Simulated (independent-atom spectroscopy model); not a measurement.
## X-ray reflectivity of C / Si

Simulated: specular X-ray reflectivity by Parratt recursion with Névot-Croce roughness and Henke factors; no beam divergence or background; θ is the grazing angle of incidence, not 2θ. Photon energy 8047.8 eV; layers from the top.

```
layer  density (g/cm³)  thickness (nm)  roughness of its top (nm)
    C             2.12            3.21                        0.3
   Si             2.33       substrate                       0.65
```

| θ (°) | log₁₀ R |
| --- | --- |
| 0.1 | 0.00 |
| 0.15 | -0.01 |
| 0.2 | -0.03 |
| 0.25 | -0.85 |
| 0.3 | -1.44 |
| 0.35 | -1.83 |
| 0.4 | -2.15 |
| 0.45 | -2.42 |
| 0.5 | -2.66 |
| 0.55 | -2.87 |
| 0.6 | -3.05 |
| 0.65 | -3.22 |
| 0.7 | -3.37 |
| 0.75 | -3.50 |
| 0.8 | -3.62 |
| 0.85 | -3.73 |
| 0.9 | -3.82 |
| 0.95 | -3.91 |
| 1 | -3.99 |
| 1.05 | -4.07 |
| 1.1 | -4.14 |
| 1.15 | -4.22 |
| 1.2 | -4.29 |
| 1.25 | -4.36 |
| 1.3 | -4.43 |
| 1.35 | -4.51 |
| 1.4 | -4.58 |
| 1.45 | -4.65 |
| 1.5 | -4.73 |
| 1.55 | -4.81 |
| 1.6 | -4.88 |
| 1.65 | -4.96 |
| 1.7 | -5.03 |
| 1.75 | -5.10 |
| 1.8 | -5.18 |
| 1.85 | -5.25 |
| 1.9 | -5.31 |
| 1.95 | -5.38 |
| 2 | -5.44 |
| 2.05 | -5.50 |
| 2.1 | -5.56 |
| 2.15 | -5.61 |
| 2.2 | -5.67 |
| 2.25 | -5.72 |
| 2.3 | -5.77 |
| 2.35 | -5.83 |
| 2.4 | -5.88 |
| 2.45 | -5.93 |
| 2.5 | -5.98 |
| 2.55 | -6.03 |
| 2.6 | -6.09 |
| 2.65 | -6.14 |
| 2.7 | -6.19 |
| 2.75 | -6.25 |
| 2.8 | -6.30 |
| 2.85 | -6.35 |
| 2.9 | -6.41 |
| 2.95 | -6.46 |
| 3 | -6.52 |
| 3.05 | -6.57 |

The reflectivity stays below one half from 0.25° on. Away from its ends the grid shows no minima deeper than 0.02 in log₁₀ R, and log₁₀ R is -6.6 at 3.05°.
